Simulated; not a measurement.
**YHg₂: course of a relaxation**

Level of theory: DFT PBEsol, scalar-relativistic, plane waves, PAW. (420 eV cutoff, 12×12×16 k-mesh, Gaussian smearing of 0.10 eV, no spin polarisation)

What was changed: relaxed at 90 GPa.

Spin–orbit coupling is left out, which can shift energies with elements as heavy as these.

Other phases may be more stable at this pressure.

Command:

```bash
dft run input.yaml --threads 1 --pin off --max-ram 2560MiB --backend cpu --events-out ev --progress --plain --runs-dir out
```

Input:

```yaml
crystal:
  lattice:
    - [4.409025256, 0.0, 0.0]
    - [-2.204512628, 3.8183278776, 0.0]
    - [0.0, 0.0, 2.7363115404]
  atoms:
    - { symbol: "Y", position: [0.0, 0.0, 0.0] }
    - { symbol: Hg, position: [0.3333333333, 0.6666666667, 0.5] }
    - { symbol: Hg, position: [0.6666666667, 0.3333333333, 0.5] }
basis:
  ecutwfc: 420
kpoints:
  mp_grid: { grid: [12, 12, 16] }
hamiltonian:
  xc: pbesol
scf:
  occupations: { method: gaussian, width: 0.1 }
output:
  forces: true
  stress: true
  eigenvalues: true
relax:
  adjacent_minimum: "off"
  f_tol: 0.008
  max_steps: 50
  cell: { stress_tol: 0.08, p_target: 90.0 }
```

F is the free energy. Steps run on the plane waves of an earlier cell, but the last one, and at times one on the way, on a freshly chosen basis, so a repeated geometry can differ a little in energy. The relaxation lowers the enthalpy F + PV at the target pressure, so F itself can rise.

At step 2 F + PV rises: a step can overshoot before the optimiser corrects it.

Steps:

| step | F − F(1) (eV) | largest force component (eV/Å) | V (Å³/atom) | P (GPa) |
| --- | --- | --- | --- | --- |
| 1 | 0.0000 | 0.000 | 15.355 | 77.82 |
| 2 | 2.7284 | 0.000 | 13.883 | 125.19 |
| 3 | 0.6540 | 0.000 | 14.931 | 89.06 |
| 4 | 0.7411 | 0.000 | 14.878 | 90.40 |
| 5 | 0.7316 | 0.000 | 14.883 | 90.15 |
| 6 | 0.7244 | 0.000 | 14.888 | 90.00 |
| 7 | 0.7249 | 0.000 | 14.888 | 90.01 |

Relaxed structure:

```yaml
crystal:
  lattice:
    - [4.38914, 0.00000, 0.00000]
    - [-2.19457, 3.80111, 0.00000]
    - [0.00000, 0.00000, 2.67705]
  atoms:
    - { symbol: Y, position: [0.00000, 0.00000, 0.00000] }
    - { symbol: Hg, position: [0.33333, 0.66667, 0.50000] }
    - { symbol: Hg, position: [0.66667, 0.33333, 0.50000] }
```

The structure is hexagonal, space group P6/mmm (No. 191). Conventional cell: a = 4.389 Å, b = 4.389 Å, c = 2.677 Å, α = 90.00°, β = 90.00°, γ = 120.00°. Around Y (site symmetry 6/mmm) lie 2 Y at 2.68 Å and 12 Hg at 2.87 Å. Around Hg (site symmetry -6m2) lie 5 Hg at 2.53 to 2.68 Å and 6 Y at 2.87 Å.

The run converged. The run took 98 s on 1 thread of Arm Neoverse V1 (shared host), peak memory 0.47 GiB.